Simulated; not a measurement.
With DFT-LDA with PAW potentials, Na in the dhcp (α-La type) structure (P6_3/mmc) relaxes to a = 3.625 Å, c = 11.747 Å. Na on 2a has 12 nearest neighbours from 3.61 Å (cuboctahedral); Na on 2c has 12 nearest neighbours from 3.61 Å (anticuboctahedral).

Electronic character: metallic (no gap).

The first step of the workflow began from a Materials Project structure, measured or hypothetical; the Crystallography Open Database files this formula in space group No. 194, but the cells were not matched. It is not the phase usual at ambient conditions (space group No. 229). Symmetry was held in the LDA relaxation; its stability against distortions is not shown here. Axis ratios of metals converge slowly with the k-mesh, so a and c are less sure than the volume.

Potentials: the later of the program's two PAW sets.
